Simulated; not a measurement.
# Stress against strain in Rh

```yaml
crystal:
  lattice:
    - [0.00000, 1.90155, 1.90155]
    - [1.90155, 0.00000, 1.90155]
    - [1.90155, 1.90155, 0.00000]
  atoms:
    - { symbol: Rh, position: [0.00000, 0.00000, 0.00000] }
```

The conventional cell has a = 3.803 Å, b = 3.803 Å, c = 3.803 Å, α = 90.00°, β = 90.00°, γ = 90.00°. Rh (atom 1) is surrounded by 12 Rh at 2.69 Å.

The geometry is COD entry 9008482, unchecked; take it as a test cell.

All numbers below come from an electronic-structure code, DFT, LDA, all-electron LAPW, scalar-relativistic.

Sampling and basis: a Γ-centred 16×16×16 k mesh, Fermi–Dirac smearing of 0.03 eV, basis error target 0.25 meV/atom, no spin polarisation.

The strain is applied along the Cartesian axes of the cell as listed (γ is the engineering shear, twice εxy = εyz = εzx). Fractional coordinates are held (clamped ions).

σ is the change of stress from the unstrained cell, whose pressure is -11.20 GPa (positive in compression); in σ tension is positive, so slopes are stress–strain coefficients at that pressure. In a metal the k mesh adds noise.

Only quantities that a quadratic follows smoothly over the whole series are listed; rougher ones are left out.

```
      γ  σxy (GPa)
-0.0200      -3.97
 0.0000       0.00
 0.0100       1.85
 0.0200       3.72
```

Task: Fit the series and read off the stiffness at zero strain.

Result: Least-squares fits y = p0 + p1 x + p2 x² to the rows give σxy (GPa): p1 = 192, p2 = -280. So C44 (clamped ions) = 192 GPa.

Task: One run, at γ = -0.0100, is withheld. Predict its row.

Result: The fits give -1.96; the run gave -1.95.

Cost: 5 timed runs behind this took 14 to 25 s of wall time each (median 24 s), on one thread of Intel Xeon 6975P-C (Granite Rapids) or Intel Xeon Platinum 8488C (Sapphire Rapids). Launch command: `dft run input.yaml --threads 1 --pin off --max-ram 3072MiB --backend cpu --events-out ev --progress --plain --runs-dir out`. The hosts were shared, and the program was a development build.
